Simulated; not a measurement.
CF4 in space group C2/c (No. 15; F on 8f, C on 4e, F on 8f) under volume change, r²SCAN+D4 in a plane-wave PAW code, shape and atoms relaxed at each volume.

```
V (Å³/atom)  E − E(relaxed) (meV/atom)  P (GPa)  gap on the k-mesh (eV)
-----------  -------------------------  -------  ----------------------
11.455                             3.1     0.96                   10.71
11.833                             1.2     0.55                   10.63
12.210                             0.3     0.31                   10.55
12.588                             0.0     0.00                   10.48
12.965                             0.2    -0.19                   10.42
13.343                             0.8    -0.33                   10.37
13.721                             1.7    -0.43                   10.32
```

**Question.** What does a third-order Birch–Murnaghan fit give for V₀, B₀ and B′?

**Answer.** V₀ = 12.61 Å³/atom, B₀ = 7.1 GPa, B′ = 7.1.

**Question.** How does the gap respond to pressure near equilibrium?

**Answer.** dE_g/d ln V ≈ -2.2 eV, so dE_g/dP = −(dE_g/d ln V)/B₀ ≈ 300 meV/GPa (for the gap sampled on this mesh).

The workflow started from an entry of the Crystallography Open Database (COD). The cell was relaxed with r²SCAN+D4 under the symmetry of its start; its stability against distortions is not shown here. The substance is a gas or liquid at ambient conditions.

Potentials: the later of the program's two PAW sets.
